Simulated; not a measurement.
AgI:
```cif
data_AgI
_chemical_formula_sum 'Ag1 I1'
_space_group_name_H-M_alt 'P 1'
_space_group_IT_number 1
_cell_length_a 4.65028
_cell_length_b 4.65028
_cell_length_c 4.65028
_cell_angle_alpha 60.000
_cell_angle_beta 60.000
_cell_angle_gamma 60.000
loop_
_space_group_symop_operation_xyz
  'x, y, z'
loop_
_atom_site_label
_atom_site_type_symbol
_atom_site_fract_x
_atom_site_fract_y
_atom_site_fract_z
_atom_site_occupancy
Ag1 Ag 0.00000 0.00000 0.00000 1
I1 I 0.25000 0.25000 0.25000 1
```

Relaxed with r²SCAN.

### Question
Tabulate the valence density and the electron localisation function along the shortest Ag–I contact (2.85 Å), r²SCAN in a plane-wave PAW code.

### Answer


```csv
distance from Ag (Å),density (e/Å³),ELF
0.28,15.82,0.76
0.43,11.10,0.67
0.57,6.68,0.59
0.71,3.36,0.49
0.85,1.43,0.36
1.00,0.64,0.22
1.14,0.38,0.14
1.28,0.30,0.17
1.42,0.31,0.36
1.57,0.39,0.61
1.71,0.53,0.69
1.85,0.74,0.67
1.99,1.00,0.62
2.14,1.81,0.55
2.28,4.71,0.40
2.42,9.69,0.23
2.56,14.66,0.16
```

The density is the valence pseudo-density with augmentation charge, so density and ELF within about 1 Å of a nucleus are not all-electron values.

Space group F-43m (zinc blende). The cell was relaxed with r²SCAN under the symmetry of its start; phonons on a q-mesh show no instability. The run is not spin-polarised. Scalar-relativistic: spin–orbit coupling is off unless named, which matters more the heavier the elements.

Potentials: the later of the program's two PAW sets.
